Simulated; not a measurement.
**Is this Mo₃W stable against decomposition?**

Level of theory: DFT PBE, scalar-relativistic, plane waves, PAW. All cells share a 420 eV cutoff and Γ-centred k meshes spaced at most about 0.3 Å⁻¹ (about 0.25 or finer for metals, 2π included). No spin polarisation.

Energies over the elements count from the elements' standard structures at the same level, with no fitted energy shifts.

All energies are static (0 K, no zero-point motion). The k mesh leaves some 4 meV/atom of noise in the energy of each metallic cell. Spin–orbit coupling, which can matter for W, is left out.

The competitors are the elements and 1 reference phase of this chemical system (from databases or known types: MoW), relaxed at the same level; other known phases may be missing.

The candidate was reached from: Mo and W ordered on fcc sites.

Space group P4/mmm (No. 123). a = 3.166 Å, b = 3.166 Å, c = 6.332 Å, α = 90.00°, β = 90.00°, γ = 90.00°
```
atom  site  symmetry       x       y       z
  Mo    2h       4mm  0.5000  0.5000  0.7494
  Mo    1b     4/mmm  0.0000  0.0000  0.5000
   W    1a     4/mmm  0.0000  0.0000  0.0000
```

Q: Is it stable, and against what?

A: Too close to call. Its formation energy is -0.004 eV/atom. The lowest competing mixture at this composition is this:

| phase | space group | source | share of atoms | ΔE_f (eV/atom) |
| --- | --- | --- | --- | --- |
| Mo | - | element | 0.5000 | 0.000 |
| MoW | Cmmm (No. 65) | Materials Project | 0.5000 | -0.002 |

The mixture lies at -0.001 eV/atom, and the candidate lies level with it within the noise. The candidate matches no cell in the subsets of the Crystallography Open Database and the Materials Project at hand. Checks: no imaginary mode on a 2×2×1 q mesh.
